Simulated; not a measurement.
A starting guess for YN:

```xyz
2
Lattice="0.0000 2.3573 2.3573 2.3573 0.0000 2.3573 2.3573 2.3573 0.0000" Properties=species:S:1:pos:R:3 pbc="T T T"
N      0.0000     0.0000     0.0000
Y      2.3573     2.3573     2.3573
```

Task: What pressure does plane-wave PAW r²SCAN find here?

Result: 24.3 GPa.

Task: Cell and atoms are relaxed under the start's symmetry. What changes?

Result: The volume grows by 12.0 % and the energy changes by -108 meV/atom; space group Fm-3m. Structure at the end of this first relaxation, on a 9×9×9 k-mesh:
```xyz
2
Lattice="0.0000 2.4479 2.4479 2.4479 0.0000 2.4479 2.4479 2.4479 0.0000" Properties=species:S:1:pos:R:3 pbc="T T T"
N      0.0000     0.0000     0.0000
Y      2.4479     2.4479     2.4479
```

Symmetry was held in the r²SCAN relaxation. No spin polarisation was allowed.

Potentials: the later of the program's two PAW sets.
